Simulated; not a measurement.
MgO (rock salt), relaxed and computed with several functionals (plane waves, PAW).

```json
[
 {"functional": "PBEsol", "a (Å)": "4.215", "gap (eV)": "4.62", "ΔH_f (eV/atom)": "-2.73", "B₀ by P(V) fit (GPa)": "157", "electron conductivity mass (mₑ)": "0.34"},
 {"functional": "PBE", "a (Å)": "4.255", "gap (eV)": "4.46", "ΔH_f (eV/atom)": "-2.67", "B₀ by P(V) fit (GPa)": "149", "electron conductivity mass (mₑ)": "0.34"},
 {"functional": "r²SCAN", "a (Å)": "4.207", "gap (eV)": "5.68", "ΔH_f (eV/atom)": "-2.94", "B₀ by P(V) fit (GPa)": "166", "electron conductivity mass (mₑ)": "0.36"}
]
```

All cells were relaxed under the symmetry of their starts (and spin orders); stability against distortions was not tested throughout.

Potentials: the earlier of the program's two PAW sets. The files were generated under PBE; for other functionals the program regenerates the frozen cores, and for LDA and PBEsol the local potential too.

The program is a plane-wave DFT code.

Formation energies count from the lowest solids of the elements computed at the same level, not from gases.
